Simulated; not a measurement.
CmTe₂ (CdI2-type structure)

Level of theory: DFT, PBE+U (U_eff = 4 eV on Cm 5f), scalar-relativistic, collinear spin; plane waves to 420 eV with PAW datasets, 4×4×4 k-mesh, Gaussian smearing of 0.05 eV; PAW files: the program's generated set soft_2.

```xyz
3
Lattice="4.4560 0.0000 0.0000 -2.2280 3.8590 0.0000 0.0000 0.0000 6.5864" Properties=species:S:1:pos:R:3 pbc="T T T"
Cm    0.0000    0.0000    0.0000
Te    0.0000    2.5727    1.7684
Te    2.2280    1.2863    4.8180
```

The cell came from substitution into a structure type; whether the compound takes it is for experiment to say.

Starting moments: Cm 7.6 μB on each such atom, all parallel.

The open shells were started in several ways at this geometry:
- carried from the relaxation
- from atoms, symmetry kept, no search for lower states
- from atoms, default search
- typed occupation matrices (real harmonics drawn at random), symmetry off
- typed occupation matrices (random orbitals), symmetry off
- from atoms, wider search

(1) Do they end in different states?

Answer:

(1) No. All 6 end within 0.5 meV/atom, with a gap of zero (metallic), spin moments Cm 6.88; Te -0.20 μB and occupations Cm1 up: 0.99 1.00 1.00 1.00 1.00 1.00 1.00; Cm1 down: 0.00 0.01 0.01 0.01 0.02 0.02 0.02.

These numbers lack spin–orbit coupling. Site moments are of spin, integrated over atomic spheres. The structure is layered, and this functional has no dispersion term, so the layers' spacing is poorly fixed, often too long, and so is what hangs on it. The k-mesh is coarse, so small energy differences aren't converged.

Cost: 7 of the runs behind this (inputs of 3 to 6 atoms) needed 9.2 s to 3.9 min of wall time each (median 13 s), on 2 threads (processor not recorded). The program was a development build.
